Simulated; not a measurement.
Stress against strain in Bi

```
CELL_PARAMETERS angstrom
2.27300 1.31232 3.95400
-2.27300 1.31232 3.95400
0.00000 -2.62463 3.95400
ATOMIC_POSITIONS crystal
Bi 0.23389 0.23389 0.23389
Bi 0.76611 0.76611 0.76611
```

Atom numbers follow the list: Bi1, Bi2.

The structure is an experimental refinement, used without relaxation.

No spin–orbit coupling, which matters for the heavy atoms here.

All numbers below come from an electronic-structure code, DFT, PBEsol, all-electron LAPW, scalar-relativistic.

Settings: a Γ-centred 10×10×10 k mesh, Fermi–Dirac smearing of 0.03 eV, basis error target 0.5 meV/atom, no spin polarisation.

The strain is applied along the Cartesian axes of the cell as listed (the other components stay zero). Fractional coordinates are held (clamped ions).

σ is the change of stress from the unstrained cell, whose pressure is -0.63 GPa (positive in compression); in σ tension is positive, so slopes are stress–strain coefficients at that pressure. In a metal the k mesh adds noise.

Only quantities that a quadratic follows smoothly over the whole series are listed; rougher ones are left out.

```csv
εxx = εyy,σzz (GPa),σxx (GPa)
-0.0200,-1.55,-2.50
0.0000,0.00,0.00
0.0100,0.64,1.08
0.0200,1.20,2.05
```

Fit the series and read off the stiffness at zero strain.

Least-squares fits y = p0 + p1 x + p2 x² to the rows give σzz (GPa): p1 = 68.7, p2 = -430; σxx (GPa): p1 = 114, p2 = -560. So C13 + C23 = 69 GPa and C11 + C12 = 114 GPa, for these axes.

One run, at εxx = εyy = -0.0100, is withheld. Predict its row.

The fits give -0.73, -1.19; the run gave -0.72, -1.19.

Cost: 5 timed runs behind this (inputs of 2 atoms) needed 47 to 59 s of wall time each (median 59 s), on one thread of Arm Neoverse V2 or Intel Xeon 6975P-C (Granite Rapids). Launch command: `dft run input.yaml --threads 1 --pin off --max-ram 3072MiB --backend cpu --events-out ev --progress --plain --runs-dir out`. The hosts were shared, so the times are rough. The program was a development build.
